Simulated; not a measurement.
GeSe:
```
CELL_PARAMETERS angstrom
     11.01630     0.00000     0.00000
      0.00000     3.79190     0.00000
      0.00000     0.00000     4.58800
ATOMIC_POSITIONS crystal
  Ge 0.12537 0.25000 0.11771
  Ge 0.87463 0.75000 0.88229
  Ge 0.37463 0.75000 0.61771
  Ge 0.62537 0.25000 0.38229
  Se 0.85119 0.25000 0.51236
  Se 0.14881 0.75000 0.48764
  Se 0.64881 0.75000 0.01236
  Se 0.35119 0.25000 0.98764
```

Relaxed with r²SCAN+D4.

**Question.** Give the Bader charges and basin volumes of the independent atoms, plane-wave PAW r²SCAN+D4.

**Answer.** 

```tsv
atom	Bader charge (e)	Bader volume (Å³)
Ge1	+0.68	20.2
Se5	-0.68	27.7
```

Space group Pnma. Symmetry was held in the r²SCAN+D4 relaxation.

Potentials: the later of the program's two PAW sets.
